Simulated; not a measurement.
Consider the following.

Sb₂Os:
```xyz
6
Lattice="6.0145 0.0000 0.0000 0.0000 6.7640 0.0000 0.0000 0.0000 3.2541" Properties=species:S:1:pos:R:3 pbc="T T T"
Sb     1.9149     5.8029     1.6271
Sb     4.0995     0.9610     1.6271
Sb     4.9222     4.3430     0.0000
Sb     1.0923     2.4210     0.0000
Os     3.0072     3.3820     1.6271
Os     0.0000     0.0000     0.0000
```

This is the PBE-relaxed structure. Tensor components refer to the Cartesian frame of this cell.

### Question
All from plane-wave PAW PBE, unless another level is named. Predict the smallest direct gap on the standard path.

### Answer
0.89 eV.

### Question
And the band gap?

### Answer
0.35 eV (indirect).

### Question
And the conduction-band minimum?

### Answer
on the Γ–Z line, 51 % of the way from Γ (k = 0.000, 0.000, 0.255) (2 equivalent valleys).

### Question
Predict the valence-band maximum.

### Answer
at R (k = 0.500, 0.500, 0.500).

Space group Pnnm. The workflow started from a Materials Project entry (that database holds measured and hypothetical structures alike); the Crystallography Open Database files this formula in space group No. 58, but the cells were not matched. Its standing as an ambient phase is unchecked. Symmetry was held in the PBE relaxation; its stability against distortions is not shown here. No spin polarisation was allowed. Spin–orbit coupling is left out wherever it is not named.

Potentials: the later of the program's two PAW sets.
